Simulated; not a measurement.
CaS:
```
CELL_PARAMETERS angstrom
      0.00000     2.84790     2.84790
      2.84790     0.00000     2.84790
      2.84790     2.84790     0.00000
ATOMIC_POSITIONS crystal
  Ca 0.00000 0.00000 0.00000
  S  0.50000 0.50000 0.50000
```

Relaxed with r²SCAN. Special points in fractions of this cell's reciprocal vectors: Γ (0.000, 0.000, 0.000); X (0.500, 0.000, 0.500); U (0.625, 0.250, 0.625); K (0.375, 0.375, 0.750); L (0.500, 0.500, 0.500); W (0.500, 0.250, 0.750).

### Question
List the band energies nearest the valence-band maximum at these points for the unnamed program at the r²SCAN level (PAW).

### Answer
In eV from the valence-band maximum; about four levels below and three above (degenerate sets whole), none deeper than 8.9 eV; points with the same levels are listed once.

| k | below | above |
|---|---|---|
| Γ | 0.00 0.00 0.00 | 4.66 4.66 4.66 |
| X | -2.32 -0.83 -0.83 | 2.80 6.17 6.76 |
| U | -2.07 -1.87 -1.03 | 4.16 6.90 7.02 |
| L | -3.10 -1.15 -1.15 | 5.78 6.67 6.80 6.80 |
| W | -1.80 -1.80 -1.55 | 5.35 5.35 6.63 |

Space group Fm-3m (rock salt). The cell was relaxed with r²SCAN under the symmetry of its start; phonons on a q-mesh show no instability.

Potentials: the later of the program's two PAW sets.
